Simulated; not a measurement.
A starting guess for AgI:

```yaml
crystal:
  lattice:
    - [0.00000, 3.24955, 3.24955]
    - [3.24955, 0.00000, 3.24955]
    - [3.24955, 3.24955, 0.00000]
  atoms:
    - { symbol: Ag, position: [0.75000, 0.75000, 0.75000] }
    - { symbol: I, position: [0.00000, 0.00000, 0.00000] }
```

### Question
What pressure does PBEsol (plane waves, PAW) find here?

### Answer
-0.7 GPa.

### Question
Cell and atoms are relaxed under the start's symmetry. What changes?

### Answer
The volume shrinks by 2.2 % and the energy changes by -2 meV/atom; space group F-43m. Structure at the end of this first relaxation, on a coarse k-mesh:
```yaml
crystal:
  lattice:
    - [0.00000, 3.22561, 3.22561]
    - [3.22561, 0.00000, 3.22561]
    - [3.22561, 3.22561, 0.00000]
  atoms:
    - { symbol: Ag, position: [0.75000, 0.75000, 0.75000] }
    - { symbol: I, position: [0.00000, 0.00000, 0.00000] }
```

Symmetry was held in the PBEsol relaxation. No spin polarisation was allowed. Scalar-relativistic: spin–orbit coupling is off unless named, which matters more the heavier the elements.

Potentials: the later of the program's two PAW sets.
